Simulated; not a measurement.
CSi2:
```yaml
crystal:
  lattice:
    - [4.21348, 0.00000, 0.00000]
    - [0.00000, 4.21348, 0.00000]
    - [0.00000, 0.00000, 31.00000]
  atoms:
    - { symbol: C, position: [0.00000, 0.00000, 0.50000] }
    - { symbol: C, position: [0.50000, 0.50000, 0.50000] }
    - { symbol: Si, position: [0.21080, 0.71080, 0.53636] }
    - { symbol: Si, position: [0.78920, 0.28920, 0.53636] }
    - { symbol: Si, position: [0.71080, 0.78920, 0.46364] }
    - { symbol: Si, position: [0.28920, 0.21080, 0.46364] }
```
The layer is periodic in x and y and isolated along z.

In-plane strain on the PBE-relaxed layer, atoms relaxed; the unnamed program at the PBE level (PAW). Strained cells keep their symmetry and size, so buckling under compression is not allowed; words on stability below refer to the unstrained layer.

```json
[
 {"strain x / y (%)": "-4 / -4", "ΔE (meV/atom)": "26.2", "tension xx (N/m)": "-3.78", "tension yy (N/m)": "-3.78", "thickness (Å)": "2.32", "work function (eV)": "5.21"},
 {"strain x / y (%)": "-2 / -2", "ΔE (meV/atom)": "6.7", "tension xx (N/m)": "-1.77", "tension yy (N/m)": "-1.77", "thickness (Å)": "2.29", "work function (eV)": "5.26"},
 {"strain x / y (%)": "-1 / 0", "ΔE (meV/atom)": "…", "tension xx (N/m)": "…", "tension yy (N/m)": "…", "thickness (Å)": "…", "work function (eV)": "…"},
 {"strain x / y (%)": "0 / 0", "ΔE (meV/atom)": "0.0", "tension xx (N/m)": "0.01", "tension yy (N/m)": "0.01", "thickness (Å)": "2.25", "work function (eV)": "5.22"},
 {"strain x / y (%)": "1 / 0", "ΔE (meV/atom)": "0.5", "tension xx (N/m)": "0.49", "tension yy (N/m)": "0.39", "thickness (Å)": "2.25", "work function (eV)": "5.20"},
 {"strain x / y (%)": "2 / 2", "ΔE (meV/atom)": "6.2", "tension xx (N/m)": "1.53", "tension yy (N/m)": "1.53", "thickness (Å)": "2.22", "work function (eV)": "5.14"},
 {"strain x / y (%)": "4 / 4", "ΔE (meV/atom)": "…", "tension xx (N/m)": "…", "tension yy (N/m)": "…", "thickness (Å)": "…", "work function (eV)": "…"}
]
```

Problem. Some entries are withheld; supply them.

Solution. 
- 4 / 4, ΔE (meV/atom): 22.2
- 4 / 4, tension xx (N/m): 2.69
- 4 / 4, tension yy (N/m): 2.69
- 4 / 4, thickness (Å): 2.18
- 4 / 4, work function (eV): 5.06
- -1 / 0, ΔE (meV/atom): 0.5
- -1 / 0, tension xx (N/m): -0.53
- -1 / 0, tension yy (N/m): -0.39
- -1 / 0, thickness (Å): 2.26
- -1 / 0, work function (eV): 5.24

Space group P-42_1m (buckled pentagonal (penta-graphene)-type). The layer was typed in or built on a layer type; whether it exists free-standing was not checked. The PBE relaxation kept the symmetry of its start; whether a distortion lowers the energy is not shown.

Potentials: the later of the program's two PAW sets.
